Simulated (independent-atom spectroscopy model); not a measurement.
X-ray fluorescence of Fe₁₃O₁₄

Material: Fe₁₃O₁₄, density 5.47 g/cm³ (from a DFT-relaxed cell). Simulated primary fluorescence of a thick homogeneous sample (Sherman equation, xraylib cascade cross sections); no secondary enhancement or detector response. Only a fixed set of main lines is modelled (Kα, Kβ; from Sc Lℓ, Lη, Lα, Lβ1-4,6,15, Lγ1-3; from Gd Mα and Mβ, which are rough), and Siegbahn partners within 80 eV are merged at their weighted mean. Lines under 1 keV or 0.3 % are left out.

Conditions: 15 keV photons, incidence 45°, take-off 45° from the surface.

```
energy (keV)  assignment  relative intensity  depth (μm)
       6.400    Fe Kα1,2               100.0          12
       7.058    Fe Kβ1,3                15.6          14
```

The depth is the 1/e sampling depth of each line in this geometry.

No peak is listed for O: its lines are not excited, lie outside the range or fall under the cut.
